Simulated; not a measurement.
Two states of BaFeO₃

```
Fe O Ba
1.0
     0.00000    3.81247    3.81247
     3.81247    0.00000    3.81247
     3.81247    3.81247    0.00000
Fe O Ba
2 6 2
Direct
  0.00000 0.00000 0.00000
  0.50000 0.50000 0.50000
  0.75000 0.25000 0.25000
  0.25000 0.75000 0.75000
  0.25000 0.75000 0.25000
  0.75000 0.25000 0.75000
  0.25000 0.25000 0.75000
  0.75000 0.75000 0.25000
  0.25000 0.25000 0.25000
  0.75000 0.75000 0.75000
```

The numbers come from plane-wave PAW DFT: PBEsol, with U_eff = 2.7 eV on Fe d (all-electron-ortho-atomic projectors), 420 eV, 5×5×5 Γ-centred k points, fermi-dirac occupations (width 0.016 eV). Nothing was relaxed.

State A: Fe1 up, Fe2 up (collinear spin). State B: Fe1 up, Fe2 down (collinear spin).

Which state is lower, and how do they differ?

State A is lower by 48.1 meV an atom at zero smearing.

```json
{"state": "A", "free energy (meV/atom)": "0.0", "largest moment in a small sphere (μB)": "3.10", "net moment (μB/cell)": "7.76", "gap on mesh (eV)": "metal", "pressure (GPa)": "15.5", "largest force (eV/Å)": "0.00"}
{"state": "B", "free energy (meV/atom)": "48.1", "largest moment in a small sphere (μB)": "2.92", "net moment (μB/cell)": "0.00", "gap on mesh (eV)": "metal", "pressure (GPa)": "15.2", "largest force (eV/Å)": "0.00"}
```

Origin: a known structure type with other elements, at an estimated volume, so it need not be a known compound. Caveats: another magnetic order, which this cell may not hold, can open a gap; atoms or cell far from equilibrium.

Of two timed runs behind this (inputs of 10 atoms), the shorter took 81 s of wall time and the longer 94 s, on 2 threads of Arm Neoverse N1. Launch command: `dft run input.yaml --threads 2 --pin off --max-ram 5120MiB --backend cpu --events-out ev --progress --plain --runs-dir out`. The hosts were shared, and the program was a development build.
